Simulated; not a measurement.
CaScHO$_{2}$ in space group P4/mmm (No. 123; Ca on 1d, Sc on 1a, O on 2f, H on 1b) under volume change, plane-wave PAW r²SCAN, shape and atoms relaxed at each volume.

| V (Å³/atom) | E − E(relaxed) (meV/atom) | P (GPa) | gap on the k-mesh (eV) |
|---|---|---|---|
| 11.178 | 42.0 | 13.18 | 2.49 |
| 11.547 | 17.7 | 8.10 | 2.59 |
| 11.915 | 4.2 | 3.75 | 2.66 |
| 12.284 | 0.0 | 0.01 | 2.73 |
| 12.652 | 3.8 | -3.20 | 2.78 |
| 13.021 | 14.4 | -5.96 | 2.83 |
| 13.389 | 30.9 | -8.34 | 2.86 |

Q: What does a third-order Birch–Murnaghan fit give for V₀, B₀ and B′?

A: V₀ = 12.28 Å³/atom, B₀ = 115 GPa, B′ = 4.1.

Q: How does the gap respond to pressure near equilibrium?

A: dE_g/d ln V ≈ 2.0 eV, so dE_g/dP = −(dE_g/d ln V)/B₀ ≈ -17 meV/GPa (for the gap sampled on this mesh).

The start of the workflow was typed in or built on a structure type; neither database checked (COD, Materials Project) lists it. Its standing as an ambient phase is unchecked. The cell was relaxed with r²SCAN under the symmetry of its start; its stability against distortions is not shown here. The run is not spin-polarised.

Potentials: the earlier of the program's two PAW sets. The files were generated under PBE; for other functionals the program regenerates the frozen cores, and for LDA and PBEsol the local potential too.
